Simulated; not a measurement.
Y2C:
```
CELL_PARAMETERS angstrom
      1.80835     1.04405     6.13328
     -1.80835     1.04405     6.13328
      0.00000    -2.08810     6.13328
ATOMIC_POSITIONS crystal
  C  0.00000 0.00000 0.00000
  Y  0.26006 0.26006 0.26006
  Y  0.73994 0.73994 0.73994
```

Relaxed with r²SCAN. Special points in fractions of this cell's reciprocal vectors: Γ (0.000, 0.000, 0.000); T (0.500, 0.500, 0.500); H2 (0.814, 0.186, 0.500); H0 (0.500, -0.186, 0.186); L (0.500, 0.000, 0.000); S0 (0.343, -0.343, 0.000); S2 (0.657, 0.000, 0.343); F (0.500, 0.000, 0.500).

Q: List the band energies nearest the Fermi level at these points for r²SCAN (plane waves, PAW).

A: In eV from the Fermi level; about four levels below and three above (degenerate sets whole), none deeper than 8.9 eV; points with the same levels are listed once.

```
k                     below           above
--  -----------------------  --------------
Γ   -3.54 -2.17 -1.53 -1.53  2.30 2.30 2.35
T   -4.16 -1.48 -1.48 -0.86  1.13 2.48 2.48
H2        -2.42 -2.35 -1.60  0.10 0.59 1.32
L   -1.74 -1.36 -0.22 -0.12  0.91 3.70 4.00
S0        -2.40 -2.34 -1.60  0.08 0.58 1.38
F   -1.64 -1.44 -0.37 -0.08  1.38 3.79 4.55
```

Space group R-3m. The workflow started from an entry of the Crystallography Open Database (COD). Its standing as an ambient phase is unchecked. The cell was relaxed with r²SCAN under the symmetry of its start; its stability against distortions is not shown here. The run is not spin-polarised. Spin–orbit coupling is left out wherever it is not named.

Potentials: the later of the program's two PAW sets.
